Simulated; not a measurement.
Ti2B and its competing phases

Theory: DFT PBE, scalar-relativistic, plane waves, PAW. All cells share a 420 eV cutoff and Γ-centred k meshes spaced at most about 0.3 Å⁻¹ (about 0.25 or finer for metals, 2π included). No spin polarisation.

Formation energies are uncorrected and refer to the elements' standard structures at the same level.

Temperature and zero-point effects are left out.

The competitors are the elements and 5 reference phases of this chemical system (from databases or known types: Ti2B, Ti3B, Ti3B4, TiB, TiB2), relaxed at the same level; other known phases may be missing.

The candidate was reached from: random cell.

```xyz
3
Lattice="1.5765 0.9102 5.3016 -1.5765 0.9102 5.3016 0.0000 -1.8204 5.3016" Properties=species:S:1:pos:R:3 pbc="T T T"
Ti    0.0000    0.0000    1.4575
Ti    0.0000    0.0000   14.4472
B     0.0000    0.0000    7.9523
```

Task: Where does it stand against these competitors?

Result: Not stable. Its formation energy is -0.149 eV/atom. The lowest competing mixture at this composition is this:

```json
{"phase": "Ti", "space group": "-", "source": "element", "share of atoms": "0.3333", "ΔE_f (eV/atom)": "-0.0055"}
{"phase": "TiB", "space group": "Pnma (No. 62)", "source": "Materials Project", "share of atoms": "0.6667", "ΔE_f (eV/atom)": "-0.842"}
```

The lowest database cell of Ti (-0.0055) lies slightly below the reference, hence the non-zero entry.

The mixture lies at -0.563 eV/atom, and the candidate lies 0.41 eV/atom above it. The candidate matches no cell in the subsets of the Crystallography Open Database and the Materials Project at hand. A phase this far over the hull is unlikely to be made.
